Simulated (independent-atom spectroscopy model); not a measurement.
## Rb₂LiIrF₆: electron backscattering and penetration

Material: Rb₂LiIrF₆, density 5.386 g/cm³ (from a DFT-relaxed cell). Monte Carlo simulation with 6000 electron tracks, free-atom Dirac elastic cross sections and the Joy-Luo stopping power; no straggling, secondaries or channelling.

Input settings:

```yaml
task: "sem"
elements: ["Rb", "Li", "Ir", "F"]
counts: [2, 1, 1, 6]
density: 5.386   # g/cm^3
beam_energy: [2, 10, 50]   # keV
tilt: 60   # deg
```

Beam tilt 60° from the normal.

| beam (keV) | backscatter coefficient | mean exit energy / beam energy | depth holding 99 % of tracks (nm) | median deposition depth (nm) | radius holding 90 % of exits (nm) |
| --- | --- | --- | --- | --- | --- |
| 2 | 0.48 | 0.71 | 45 | 10 | 29 |
| 10 | 0.51 | 0.77 | 530 | 130 | 310 |
| 50 | 0.56 | 0.80 | 7200 | 1900 | 4200 |

Run: 1.4 s of CPU time on 1 thread of Intel(R) Xeon(R) Processor @ 2.60GHz (shared host), peak memory 0.87 GiB.
